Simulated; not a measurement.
SnS (rock salt)

```yaml
crystal:
  lattice:
    - [0.00000, 2.87189, 2.87189]
    - [2.87189, 0.00000, 2.87189]
    - [2.87189, 2.87189, 0.00000]
  atoms:
    - { symbol: Sn, position: [0.50000, 0.50000, 0.50000] }
    - { symbol: S, position: [0.00000, 0.00000, 0.00000] }
```

Two coordinates are scanned: the volume, and the ratio of the stretch along z (the conventional c axis) to the stretch across it. Atoms keep their fractional coordinates.

Level of theory: PBEsol (plane waves to 420 eV, PAW, scalar-relativistic). k mesh 14×14×14 (Γ-centred), Fermi-Dirac smearing 0.05 eV. Compression counts positive. As the smearing reaches across the gap at some points, the response to shear is sensitive to the k mesh, so small differences along c/a are uncertain. SnS was relaxed with its symmetry unable to fall. The relaxation of SnS began in P3_121 and ended in this group. This is one of several known forms of SnS; the measured ambient cells at hand have space group No. 62.

At one point of the scan the stress tensor (GPa) is:

```
    2.9      0.0      0.0
    0.0      2.9      0.0
    0.0      0.0     -5.7
```

Problem. Which point is it?
A. V/V₀ = 1.040, (c/a)/(c/a)₀ = 1.080
B. V/V₀ = 1.000, (c/a)/(c/a)₀ = 1.053
C. V/V₀ = 1.000, (c/a)/(c/a)₀ = 1.080
D. V/V₀ = 1.013, (c/a)/(c/a)₀ = 1.080

Solution. D, V/V₀ = 1.013, (c/a)/(c/a)₀ = 1.080

(A scan under strain: stresses follow from slopes of the energy per volume, elastic moduli from its curvatures.)
